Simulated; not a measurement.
Zr:
```yaml
crystal:
  lattice:
    - [4.97146, 0.00000, 0.00000]
    - [-2.48573, 4.30541, 0.00000]
    - [0.00000, 0.00000, 3.10831]
  atoms:
    - { symbol: Zr, position: [0.00000, 0.00000, 0.50000] }
    - { symbol: Zr, position: [0.33333, 0.66667, 0.00000] }
    - { symbol: Zr, position: [0.66667, 0.33333, 0.00000] }
```

Relaxed with PBE+D3(BJ). Special points in fractions of this cell's reciprocal vectors: Γ (0.000, 0.000, 0.000); M (0.500, 0.000, 0.000); K (0.333, 0.333, 0.000); A (0.000, 0.000, 0.500); L (0.500, 0.000, 0.500); H (0.333, 0.333, 0.500).

Problem. List the band energies nearest the Fermi level at these points for PBE+D3(BJ) (plane waves, PAW).

Solution. In eV from the Fermi level; about four levels below and three above (degenerate sets whole), none deeper than 8.9 eV; points with the same levels are listed once.

```tsv
k	below	above
Γ	-0.49 -0.49 -0.44 -0.44 -0.16	0.87 1.68 1.68
M	-0.66 -0.63 -0.51 -0.01	0.73 1.12 1.76
K	-3.00 -3.00 -0.51 -0.51 -0.07	0.25 0.71 0.71
A	-2.11 -1.97 -1.97 -1.34	1.23 1.23 1.73 1.73
L	-2.03 -1.57 -0.83 -0.47	0.29 0.95 1.33
H	-1.59 -1.59 -1.14 -1.07 -1.07	0.55 0.55 0.95 0.95
```

Space group P6/mmm. This is a known high-pressure phase of the composition, computed here at zero pressure and temperature. The PBE+D3(BJ) relaxation kept the symmetry of its start; its stability against distortions is not shown here. No spin polarisation was allowed. The pairwise dispersion correction was not fitted to metals. Scalar-relativistic: spin–orbit coupling is off unless named, which matters more the heavier the elements.

Potentials: the later of the program's two PAW sets.
